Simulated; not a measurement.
Consider the following.

NdSb:
```yaml
crystal:
  lattice:
    - [0.00000, 3.21138, 3.21138]
    - [3.21138, 0.00000, 3.21138]
    - [3.21138, 3.21138, 0.00000]
  atoms:
    - { symbol: Sb, position: [0.50000, 0.50000, 0.50000] }
    - { symbol: Nd, position: [0.00000, 0.00000, 0.00000] }
```
The run is spin-polarised, in the one order tried: ferromagnetic.

This is the r²SCAN-relaxed structure.

Question: All from DFT-r²SCAN with PAW potentials, unless another level is named. Estimate the Bader charges.

Answer: Sb -1.56, Nd +1.56 e.

Space group Fm-3m (rock salt). The workflow started from an entry of the Crystallography Open Database (COD). Whether it is the stable phase at ambient conditions was not checked. The cell was relaxed with r²SCAN under the symmetry of its start; whether a distortion lowers the energy is not shown. Magnetic state: ferromagnetic, the only order run, not a proven ground state. The cell computed holds one magnetic atom, so no antiferromagnetic order was within reach. The 4f shell is in the valence, and the state reached may lie above the lowest one. Other orbital occupations within this spin state were not tried. No Hubbard U is applied. Scalar-relativistic: spin–orbit coupling is off unless named, which matters more the heavier the elements.

Potentials: the later of the program's two PAW sets.
